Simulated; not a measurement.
## Property card for two-dimensional Mo2H2NO2

Mo2H2NO2:
```xyz
7
Lattice="2.9819 0.0000 0.0000 -1.4910 2.5824 0.0000 0.0000 0.0000 41.0000" Properties=species:S:1:pos:R:3 pbc="T T F"
H      0.0000     0.0000    16.8958
O      0.0000     0.0000    17.8647
Mo     1.4910     0.8608    19.3094
N      0.0000     0.0000    20.5000
Mo     0.0000     1.7216    21.6906
O      0.0000     0.0000    23.1353
H      0.0000     0.0000    24.1042
```
Free-standing layer in the xy plane with vacuum along z and no interaction between images.

Method: DFT-r²SCAN+D4 with PAW potentials. Lattice and atoms are relaxed at this level; other levels are named.

Structure:

```yaml
In-plane lattice: a = 2.982 Å
distance_between_the_outermost_nuclei: 7.21 Å
```

Electronic structure:

```yaml
electronic_character: metallic
work_function: 1.91 eV
Gap with spin–orbit coupling: none
```

Charges:

```yaml
bader_charges: H +0.52, O -1.23, Mo +1.46, N -1.49 e
```

Space group P-3m1 (M2XT2 MXene (hcp sites)-type). The layer was typed in or built on a layer type; whether it exists free-standing was not checked. Symmetry was held in the r²SCAN+D4 relaxation; its stability against distortions is not shown here. The workflow began spin-polarised and lost its moments. No Hubbard U is applied. Scalar-relativistic: spin–orbit coupling is off unless named, which matters more the heavier the elements.

Potentials: the later of the program's two PAW sets.
